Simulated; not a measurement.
Input for the program (plane-wave DFT, PAW):

```yaml
crystal:
  lattice:
    - [4.351219585, 0.0, 0.0]
    - [0.0, 4.351219585, 0.0]
    - [0.0, 0.0, 4.351219585]
  atoms:
    - { symbol: Hf, position: [0.5, 0.0, 0.0] }
    - { symbol: Hf, position: [0.0, 0.5, 0.0] }
    - { symbol: Hf, position: [0.0, 0.0, 0.5] }
    - { symbol: Au, position: [0.5, 0.5, 0.5] }
basis:
  ecutwfc: 500
kpoints:
  mp_grid: { grid: [10, 10, 10] }
hamiltonian:
  xc: r2scan
scf:
  occupations: { method: gaussian, width: 0.1 }
output:
  forces: true
  stress: true
  eigenvalues: true
```

Run as
```bash
dft run input.yaml --threads 1 --pin off --max-ram 1331MiB --backend cpu --events-out ev --progress --plain --runs-dir out
```

Computed with an electronic-structure code, DFT r2SCAN, scalar-relativistic, plane waves, PAW.

Abridged output:

```
Pseudopotentials: kind: paw
Pseudopotential: Hf, paw, valence charge 26, recommended cutoff 500 eV (meta_gga)
Pseudopotential: Au, paw, valence charge 19, recommended cutoff 500 eV (meta_gga)
Functional definition: r2SCAN
Crystal: 4 atoms, lattice volume = 82.382 Å³
Basis set: ecut = 500 eV, 2103 PW (Γ), exchange–correlation on 128×128×128 points (64 copies of the dense FFT grid, shifted against one another)
Bands: 59, of which v1, the nominal top of the filled ones, is band 49 counted from 1 (48 counted from 0)
Symmetry: 48 space group operations
Space group: Pm-3m (ITA 221), of the structure as read, at distance tolerance 4.4e-5 Å
k-points: 56 of 1000
Initial density: superposition of atomic densities (neutral atoms: chi_scale 0, normalization atom), corrected by the library's trained network
Initial wavefunctions: pseudopotential atomic-orbital guess
Functional: x = r2scan, c = r2scan; τ floored in thin density (d = 2e-4 eV/Å³)
SCF iter   1: F=—  HF=-60363.405143 eV  |F-HF|=—  |Δ(HF+E_count)|=         —  Δρ=1.12e-2  dr2=1.72e-1  dr2_τ=7.53e-2  ethr=1.77e-3  ⟨swp⟩=4.3  Hψ=9439  notcnv=0  defer=11
SCF iter   2: F=—  HF=-60363.414549 eV  |F-HF|=—  |Δ(HF+E_count)|=   9.41e-3  Δρ=4.82e-3  dr2=4.72e-2  dr2_τ=4.42e-3  ethr=1.77e-4  ⟨swp⟩=2.0  Hψ=6942  notcnv=0  defer=134
SCF iter   3: F=—  HF=-60363.411210 eV  |F-HF|=—  |Δ(HF+E_count)|=   3.34e-3  Δρ=3.59e-3  dr2=1.94e-2  dr2_τ=8.70e-4  ethr=4.87e-5  ⟨swp⟩=2.0  Hψ=4541  notcnv=0  defer=134
SCF iter   4: F=—  HF=-60363.410228 eV  |F-HF|=—  |Δ(HF+E_count)|=   9.82e-4  Δρ=1.25e-3  dr2=2.62e-3  dr2_τ=2.21e-4  ethr=2.00e-5  ⟨swp⟩=2.1  Hψ=4498  notcnv=0  defer=134
SCF iter   5: F=—  HF=-60363.409963 eV  |F-HF|=—  |Δ(HF+E_count)|=   2.65e-4  Δρ=3.20e-4  dr2=7.37e-5  dr2_τ=7.72e-6  ethr=2.70e-6  ⟨swp⟩=2.5  Hψ=5016  notcnv=0  defer=134
SCF iter   6: F=—  HF=-60363.409968 eV  |F-HF|=—  |Δ(HF+E_count)|=   5.37e-6  Δρ=6.14e-5  dr2=2.16e-6  dr2_τ=2.11e-7  ethr=7.60e-8  ⟨swp⟩=2.0  Hψ=5904  notcnv=0  defer=134
SCF iter   7: F=—  HF=-60363.409969 eV  |F-HF|=—  |Δ(HF+E_count)|=   7.06e-7  Δρ=2.07e-5  dr2=4.72e-7  dr2_τ=1.08e-8  ethr=2.23e-9  ⟨swp⟩=2.0  Hψ=5906  notcnv=0  defer=134
SCF iter   8: F=-60363.409969 eV  HF=-60363.409969 eV  |F-HF|=2.87e-8  |Δ(HF+E_count)|=   1.53e-8  Δρ=6.32e-6  dr2=4.75e-8  dr2_τ=3.24e-9  ethr=1.03e-10  ⟨swp⟩=7.8  Hψ=15055  notcnv=0
SCF 1 converged in 8 iterations: F = -60363.409969 eV  dr2 = 4.75e-8
SCF converged after 8 iterations
Free energy (F): -60363.409969 eV
Harris-Foulkes:  -60363.409969 eV  (|F-HF|=2.87e-8)
Internal energy: -60363.375925 eV  (E = F + TS)
E sigma→0 (E₀):  -60363.392947 eV
Entropy (-TS):   -0.034043 eV (-8.511 meV/atom)
Fermi energy:    20.267541 eV
--- Per-component energies (eV) ---
  E_band       = -132.073000
  E_kinetic    = 1876.160755
  E_local      = -16757.054971  (includes V_loc(G=0)·N_el)
  E_nonlocal   = -3676.023622
  E_hartree    = 7828.091817
  E_xc         = -1069.523030
  E_vxc        = -1190.054253  (∫ρ·V_xc dr)
  E_paw        = -30583.540454  (= ΣΔE_a)
  E_vpaw       = 3893.353864  (= ΣTr[D̂ρ^β])
  E_aug_tail   = 0.000617  (compensation charges beyond the density's cutoff)
  E_vtau       = 65.371288  (kinetic-family band-sum trace: ∫τ·v_τ [+ j·A + Jᵃ·Aᵃ] dr)
  E_ewald      = -17982.275279
  E_core_change = 0.788242  (= ΣΔE_core)
  E_smearing   = -0.034043  (= −TS)
--- Forces (eV/Å), atoms counted from 1 ---
  atom   1  Hf     0.00000000     0.00000000     0.00000000
  atom   2  Hf     0.00000000     0.00000000     0.00000000
  atom   3  Hf     0.00000000     0.00000000     0.00000000
  atom   4  Au     0.00000000     0.00000000     0.00000000
--- Stress (GPa, compression-positive) ---
       -2.138383       0.000000       0.000000
        0.000000      -2.138383       0.000000
        0.000000       0.000000      -2.138383
  P = ⅓ Tr σ = -2.1384 GPa (-21.384 kbar)
--- Band table (eV; the first three rows and the last of 56) ---
  k-point 0: bands = ["-88.0843", "-43.2504", "-43.1546", "-43.1546", "-38.8454", "-38.8454", "-38.8454", "-11.5965", "-11.5965", "-11.5965", "-11.1793", "-11.1793", "-11.1793", "-10.8604", "-10.8604", "-10.8604", "8.3241", "8.3241", "8.3241", "8.3282", "8.3371", "8.3371", "8.3371", "8.3720", "8.3720", "8.3720", "8.3727", "8.3727", "8.3727", "8.3984", "8.3984", "8.3984", "8.4084", "8.4084", "8.4184", "8.4184", "8.4184", "11.8921", "14.4561", "14.4561", "14.9443", "14.9443", "14.9443", "16.1751", "19.6726", "19.6726", "19.6726", "20.4702", "20.4702", "22.3970", "22.3970", "22.3970", "24.5813", "24.5813", "24.5813", "26.1451", "26.1451", "27.3898", "28.0087"]
  k-point 1: bands = ["-88.0843", "-43.2483", "-43.1567", "-43.1546", "-38.8454", "-38.8454", "-38.8454", "-11.5866", "-11.5866", "-11.5819", "-11.1828", "-11.1828", "-11.1809", "-10.8804", "-10.8679", "-10.8679", "8.3236", "8.3249", "8.3249", "8.3296", "8.3373", "8.3373", "8.3382", "8.3712", "8.3712", "8.3713", "8.3722", "8.3733", "8.3733", "8.3973", "8.3983", "8.3983", "8.4064", "8.4084", "8.4169", "8.4171", "8.4171", "12.0141", "14.5031", "14.5073", "14.9631", "14.9821", "14.9821", "16.2542", "19.6492", "19.6884", "19.6884", "20.1482", "20.5367", "22.1467", "22.1467", "22.3007", "24.5038", "24.7724", "24.7724", "25.8315", "26.1103", "27.1006", "27.7043"]
  k-point 2: bands = ["-88.0843", "-43.2424", "-43.1627", "-43.1546", "-38.8454", "-38.8454", "-38.8454", "-11.5586", "-11.5586", "-11.5391", "-11.1937", "-11.1937", "-11.1850", "-10.9373", "-10.8878", "-10.8878", "8.3222", "8.3271", "8.3271", "8.3337", "8.3379", "8.3379", "8.3413", "8.3691", "8.3691", "8.3696", "8.3708", "8.3754", "8.3754", "8.3946", "8.3980", "8.3980", "8.4007", "8.4084", "8.4128", "8.4135", "8.4135", "12.3699", "14.6280", "14.6449", "15.0133", "15.0859", "15.0859", "16.4596", "19.3237", "19.5855", "19.6982", "19.6982", "20.7413", "21.7218", "21.7218", "22.1414", "24.3156", "24.8430", "24.8430", "24.9688", "25.8641", "26.4921", "27.5724"]
  k-point 55: bands = ["-88.0843", "-43.1861", "-43.1861", "-43.1861", "-38.8459", "-38.8459", "-38.8459", "-11.8014", "-11.5659", "-11.5659", "-11.5659", "-10.9408", "-10.9408", "-10.9408", "-10.8413", "-10.8413", "8.3155", "8.3155", "8.3155", "8.3348", "8.3348", "8.3417", "8.3468", "8.3468", "8.3468", "8.3549", "8.3549", "8.3549", "8.3925", "8.3925", "8.3925", "8.4213", "8.4213", "8.4283", "8.4301", "8.4301", "8.4301", "14.4921", "14.4921", "14.4921", "14.7451", "15.6635", "15.6635", "18.6499", "18.6499", "18.6499", "20.1787", "20.1787", "20.1787", "21.1200", "21.6918", "21.6918", "21.6918", "24.1928", "24.1928", "24.1928", "25.2747", "25.2747", "27.3421"]
```

The run converged.

Spin–orbit coupling is left out, which can shift energies with elements as heavy as these.

Cost: the r2SCAN single point behind this (4 atoms in its input) took 62 s of wall time on one thread (processor not recorded). The program was a development build.
